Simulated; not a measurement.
BaTiO$_{3}$ (cubic perovskite, space group No. 221) under volume change, HSE06 in a plane-wave PAW code, scaled uniformly.

```
V (Å³/atom)  E − E(relaxed) (meV/atom)  P (GPa)
-----------  -------------------------  -------
11.448                            70.2    21.60
11.825                            29.5    13.20
12.203                             7.0     6.07
12.580                             0.0     0.02
12.957                             6.1    -5.13
13.335                            23.5    -9.50
13.712                            50.4   -13.22
```

Question: What does a third-order Birch–Murnaghan fit give for V₀, B₀ and B′?

Answer: V₀ = 12.58 Å³/atom, B₀ = 186 GPa, B′ = 4.4.

Space group Pm-3m (cubic perovskite). This is a known high-temperature phase of the composition, computed here for static nuclei, without temperature. Symmetry was held in the HSE06 relaxation; its stability against distortions is not shown here. The run is not spin-polarised. Spin–orbit coupling is left out wherever it is not named.

Potentials: the earlier of the program's two PAW sets. The files were generated under PBE; for other functionals the program regenerates the frozen cores, and for LDA and PBEsol the local potential too.
